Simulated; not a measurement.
## RaAl3 (AuCu3-type structure)

Level of theory: DFT, PBE, scalar-relativistic, no spin polarisation; plane waves to 600 eV with PAW datasets, 8×8×8 k-mesh, Gaussian smearing of 0.05 eV; PAW files: the program's generated set soft_2.

```
Ra Al
1.0
     4.83103    0.00000    0.00000
     0.00000    4.83103    0.00000
     0.00000    0.00000    4.83103
Ra Al
1 3
Direct
  0.00000 0.00000 0.00000
  0.00000 0.50000 0.50000
  0.50000 0.50000 0.00000
  0.50000 0.00000 0.50000
```

This is a trial structure made by placing the elements on a prototype's sites, so it needn't be the stable form.

The cell has space group Pm-3m (read at 0.01 Å). In it the stress is 0.00, 0.00, 0.00, 0.00, 0.00, 0.00 GPa and the largest force component 0.000 eV/Å. Each change below starts from this cell, without further relaxation. Stress is in GPa, positive in compression, in the order xx, yy, zz, yz, xz, xy; energies are counted from the cell above and are free energies with the smearing's entropy, which match forces and stress in a metal.

What happens when atom 4 (Al) is moved by 0.05 Å along z?

The energy changes by 2.3 meV per cell, and the force on it along the shift is -0.094 eV/Å (−F/u = 1.87 eV/Å²). Stress: 0.02, -0.01, 0.01, 0.00, 0.00, 0.00.
```
atom  Fx (eV/Å)     Fy      Fz
 Ra1      0.000  0.000   0.131
 Al2      0.000  0.000  -0.005
 Al3      0.000  0.000  -0.033
 Al4      0.000  0.000  -0.094
```
In a harmonic crystal the energy would rise by −½F·u = ½ × 1.87 × 0.05² eV = 2.3 meV, which matches.

What happens when atom 2 (Al) is moved by 0.20 Å along x?

The energy changes by -21.0 meV per cell, and the force on it along the shift is 0.201 eV/Å (−F/u = -1.00 eV/Å²). Stress: 0.32, -0.06, -0.06, 0.00, 0.00, 0.00.
```tsv
atom	Fx (eV/Å)	Fy	Fz
Ra1	0.039	0.000	0.000
Al2	0.201	0.000	0.000
Al3	-0.120	0.000	0.000
Al4	-0.120	0.000	0.000
```

What stress follows from an engineering strain of 1 % in xx, atoms carried along?

-0.60, -0.19, -0.19, 0.00, 0.00, 0.00 GPa; the energy changes by 2.2 meV per cell.
The change of the stress over the strain gives a clamped-atom stiffness of about 60 GPa for this component, a secant value that lies under the elastic constant in tension and over it in compression, by several per cent for each per cent of strain.
In a harmonic crystal the energy would rise by V(½Cε² − σ₀ε), with σ₀ the stress of the unstrained cell, = 2.1 meV, which matches.

What stress follows from an engineering strain of -1 % in xy, atoms carried along?

-0.01, -0.01, 0.00, 0.00, 0.00, 0.20 GPa; the energy changes by 0.7 meV per cell.
The change of the stress over the strain gives a clamped-atom stiffness of about 19.5 GPa for this component.

All atoms and the cell are disturbed at random:
```xyz
4
Lattice="4.8288 0.0205 0.0745 0.0205 4.8438 0.0534 0.0745 0.0534 4.7935" Properties=species:S:1:pos:R:3 pbc="T T T"
Ra    0.0289   -0.1255   -0.0593
Al    0.0036    2.5226    2.5384
Al    2.2778    2.4287    0.0566
Al    2.6135    0.0918    2.3857
```
Give the energy change, the stress and the forces.

156.4 meV per cell; stress 0.33, 0.76, 0.71, 0.16, -0.36, -0.59 GPa.
```
atom  Fx (eV/Å)      Fy      Fz
 Ra1     -0.135   0.912   0.408
 Al2     -0.059  -0.506  -0.349
 Al3      0.394  -0.407  -0.038
 Al4     -0.200   0.001  -0.022
```

All atoms and the cell are disturbed at random:
```
CELL_PARAMETERS angstrom
4.81442 0.01144 0.01875
0.01144 4.77707 0.08488
0.01875 0.08488 4.80499
ATOMIC_POSITIONS crystal
Ra 0.99875 0.00579 0.98538
Al 0.97723 0.49229 0.48883
Al 0.51508 0.50637 0.01732
Al 0.50894 0.99555 0.50848
```
Give the energy change, the stress and the forces.

23.6 meV per cell; stress 0.96, 0.62, 0.64, -0.46, 0.04, -0.15 GPa.
| atom | Fx (eV/Å) | Fy | Fz |
| --- | --- | --- | --- |
| Ra1 | 0.329 | -0.180 | 0.401 |
| Al2 | -0.187 | 0.179 | -0.177 |
| Al3 | -0.109 | 0.033 | 0.082 |
| Al4 | -0.032 | -0.032 | -0.306 |

No spin–orbit coupling, a notable omission for heavy elements. A displaced or strained copy of the relaxed cell lay 5.2 meV/atom lower, so the structure isn't a true minimum at this level, unless the mesh, which matters in a metal, makes it so.

Run times: 7 timed runs behind this (PBE single point; inputs of 4 atoms) needed 20 to 85 s of wall time each (median 41 s), on 2 threads (processor not recorded). Launch command: `dft run input.yaml --threads 2 --pin off --max-ram 2662MiB --backend cpu --events-out ev --progress --plain --runs-dir out`. The program was a development build.
